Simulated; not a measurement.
According to DFT-PBE with PAW potentials, InAs in the wurtzite structure (P6_3mc) relaxes to a = 4.366 Å, c = 7.171 Å. In has 4 nearest neighbours from 2.68 Å (tetrahedral); As has 4 nearest neighbours from 2.68 Å (tetrahedral). Its formation energy from the elements is -0.23 eV/atom, with no fitted shifts.

Electronic character: no gap, with almost no states at the Fermi level (zero-gap or semimetallic).

An equation-of-state fit gives a bulk modulus of 48.2 GPa.

The first step of the workflow began from a Materials Project structure, measured or hypothetical; the Crystallography Open Database copy checked does not list it. It is not the phase usual at ambient conditions (space group No. 216). Symmetry was held in the PBE relaxation; whether a distortion lowers the energy is not shown. The references are the lowest solids computed at this level, not always the standard phases. Scalar-relativistic: spin–orbit coupling is off unless named, which matters more the heavier the elements.

Potentials: the later of the program's two PAW sets.
